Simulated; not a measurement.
An input:

Input:
```yaml
crystal:
  lattice:
    - [2.6151, 0.0, 0.0]
    - [0.0, 2.6151, 0.0]
    - [0.0, 0.0, 3.62434]
  atoms:
    - { symbol: Ni, position: [0.0, 0.0, 0.0], spin: 2.0 }
    - { symbol: Al, position: [0.5, 0.5, 0.5], spin: 0.0 }
kpoints:
  mp_grid: { grid: [13, 13, 9] }
hamiltonian:
  xc: r2scan
  pseudopotentials: { kind: paw }
magnetization: { spin_polarized: true }
scf:
  occupations: { method: gaussian, width: 0.1 }
relax:
  f_tol: 0.02
  max_steps: 150
  cell: {}
output: { eigenvalues: true, populations: true }
```

Problem. How many symmetry operations and irreducible k-points will the run report?

Solution. 16 operations, 140 of 1521 k-points.

Problem. With a cutoff of 500 eV, how many plane waves at Γ?

Solution. 633.

It took about 6 core-minutes (a rough figure) on shared server cores.

Space group P4/mmm (a made-up starting cell: the CsCl type stretched along c). The cell was relaxed with r²SCAN under the symmetry of its start. The workflow began spin-polarised and lost its moments. The cell computed holds one magnetic atom, so no antiferromagnetic order was within reach.

Potentials: the later of the program's two PAW sets.

The program is a plane-wave DFT code.
